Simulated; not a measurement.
HgBr2:
```cif
data_Br4Hg2
_chemical_formula_sum 'Hg2 Br4'
_space_group_name_H-M_alt 'P 1'
_space_group_IT_number 1
_cell_length_a 4.33739
_cell_length_b 4.33739
_cell_length_c 13.69096
_cell_angle_alpha 90.000
_cell_angle_beta 90.000
_cell_angle_gamma 108.117
loop_
_space_group_symop_operation_xyz
  'x, y, z'
loop_
_atom_site_label
_atom_site_type_symbol
_atom_site_fract_x
_atom_site_fract_y
_atom_site_fract_z
_atom_site_occupancy
Hg1 Hg 0.15626 0.84374 0.50390 1
Hg2 Hg 0.84374 0.15626 0.00390 1
Br1 Br 0.89321 0.10679 0.62330 1
Br2 Br 0.10679 0.89321 0.12330 1
Br3 Br 0.58001 0.41999 0.88480 1
Br4 Br 0.41999 0.58001 0.38480 1
```

Relaxed with the unnamed program at the PBE level (PAW). Indices refer to the conventional cell of Cmc2_1, a = 5.092 Å, b = 7.023 Å, c = 13.691 Å, α = β = γ = 90.00°.

Task: Simulate the powder diffraction pattern (Ag Kα, λ = 0.560885 Å; lines above 1 %) up to 2θ = 30°.

Result: Simulated powder pattern, Ag Kα, λ = 0.560885 Å (kinematic, ideal powder, no thermal factors, no anomalous dispersion; the 30 strongest lines at most, above 1 %, up to 2θ = 30°):

```csv
2θ (°),d (Å),I/Imax (%),hkl
4.70,6.845,100,(002)
7.80,4.122,16,(110)
8.15,3.947,77,(111)
9.11,3.531,65,(112)
10.52,3.059,52,(113)
11.57,2.783,45,(023)
12.23,2.633,15,(114)
12.65,2.546,31,(200)
13.14,2.451,8.1,(024)
13.50,2.386,18,(202)
14.12,2.281,28,(115)+(006)
14.92,2.159,28,(025)
15.15,2.127,16,(130)
15.87,2.031,21,(132)
16.15,1.996,15,(116)
17.17,1.878,32,(223)
17.86,1.807,9.4,(134)
18.26,1.767,11,(117)
18.53,1.742,8.4,(041)
18.86,1.711,10,(008)
19.61,1.647,27,(225)
19.72,1.638,8.2,(311)
20.14,1.604,8.0,(312)
20.77,1.556,9.0,(136)
20.83,1.551,8.6,(313)
22.50,1.437,9.6,(241)
22.78,1.420,12,(208)
24.03,1.347,10,(332)+(151)
24.28,1.333,8.6,(138)
24.95,1.298,8.1,(153)
```

The workflow started from an entry of the Crystallography Open Database (COD). Its standing as an ambient phase is unchecked. The cell was relaxed with PBE under the symmetry of its start; its stability against distortions is not shown here. The volume lies over 15 % above that of the usual cell of this phase: another minimum, or an error of the functional. A crystal of weakly bound molecules computed without a dispersion correction: the cell and the soft elastic constants depend strongly on that. Spin–orbit coupling is left out wherever it is not named.

Potentials: the later of the program's two PAW sets.
